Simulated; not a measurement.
ZnO (rock salt, space group No. 225) at seven volumes, PBE in a plane-wave PAW code, scaled uniformly. One row is withheld.

```
V (Å³/atom)  P (GPa)  gap on the k-mesh (eV)
-----------  -------  ----------------------
9.234          19.31                    1.22
9.538          11.78                    1.06
9.843           5.41                    0.91
10.147          0.01                    0.77
10.452             ?                       ?
10.756         -8.43                    0.52
11.060        -11.71                    0.41
```

Q: Fit the shown pressures and predict the withheld one.

A: P = (3/2)B₀(x^(7/2) − x^(5/2))[1 + (3/4)(B′ − 4)(x − 1)] with x = (V₀/V)^(2/3). Least squares on the six rows gives V₀ = 10.148 Å³/atom, B₀ = 165 GPa, B′ = 4.52. At V = 10.452, x = 0.9805 and P = -4.56 GPa. The run itself gave -4.56 GPa.

Q: Do the same for the gap.

A: A parabola in y = ln(V/V₀) gives E_g = 0.77 + (-4.5)y + (3)y² eV; at y = 0.0295 that is 0.64 eV. The run gave 0.64 eV.

Space group Fm-3m (rock salt). This is a known high-pressure phase of the composition, computed here without temperature, compressed and stretched about its zero-pressure volume. The PBE relaxation kept the symmetry of its start; phonons on a q-mesh at the zero-pressure volume show no instability.

Potentials: the later of the program's two PAW sets.
